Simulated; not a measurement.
Total density of states per atom from DFT-r²SCAN with PAW potentials, in 0.25 eV bins, energy from the Fermi level:

(E (eV), states/eV/atom): (-6.60, 0.00); (-6.35, 0.02); (-6.10, 0.08); (-5.85, 14.1); (-5.60, 1.69); (-5.35, 5.84); (-5.10, 7.64); (-4.85, 3.83); (-4.60, 1.37); (-4.35, 0.25); (-4.10, 0.20); (-3.85, 0.22); (-3.60, 0.25); (-3.35, 0.29); (-3.10, 0.36); (-2.85, 0.51); (-2.60, 0.77); (-2.35, 0.42); (-2.10, 0.21); (-1.85, 0.19); (-1.60, 0.16); (-1.35, 0.26); (-1.10, 0.44); (-0.85, 0.66); (-0.60, 0.70); (-0.35, 0.86); (-0.10, 0.84); (0.15, 0.71); (0.40, 0.77); (0.65, 1.51); (0.90, 0.58); (1.15, 2.24); (1.40, 11.9); (1.65, 0.78); (1.90, 1.20); (2.15, 0.98); (2.40, 1.14); (2.65, 0.77); (2.90, 0.69); (3.15, 0.71); (3.40, 0.76); (3.65, 0.86); (3.90, 1.08); (4.15, 0.88); (4.40, 0.73); (4.65, 0.67)

Problem. Pick the material that matches.
A. GdO, zinc blende
B. GdAg, nearly CsCl type
C. Ag5Pb2O6, P-31m (Ag on 2e, Ag on 3f, Pb on 2d, O on 6k)
D. GdAg2, MoSi2 or CaC2 type

Solution. B, GdAg, nearly CsCl type. Within 0.5 eV of the Fermi level: Gd 5d 70 %, Gd 6s 8 %, outside the projected shells 11 %. Projections are on Löwdin-orthogonalised atomic valence shells; empty p or d shells of many metals are not among them.

Space group P4/mmm (nearly CsCl type). The workflow started from a Materials Project entry (that database holds measured and hypothetical structures alike); the Crystallography Open Database files this formula in space group No. 221, but the cells were not matched. Its standing as an ambient phase is unchecked. The cell lies within 0.15 Å of space group Pm-3m (CsCl type), so the lower symmetry may be a remainder of the relaxation or due to the spin order. The cell was relaxed with r²SCAN under the symmetry of its start, as lowered by the spin order; whether a distortion lowers the energy is not shown. Magnetic state: antiferromagnetic, chosen from 3 collinear starts compared on coarse meshes (ties went to the first, and starts can fall back to one state), not a proven ground state. The 4f shell is in the valence, and the state reached may lie above the lowest one. Other orbital occupations within this spin state were not tried. No Hubbard U is applied. Scalar-relativistic: spin–orbit coupling is off unless named, which matters more the heavier the elements.

Potentials: the later of the program's two PAW sets.
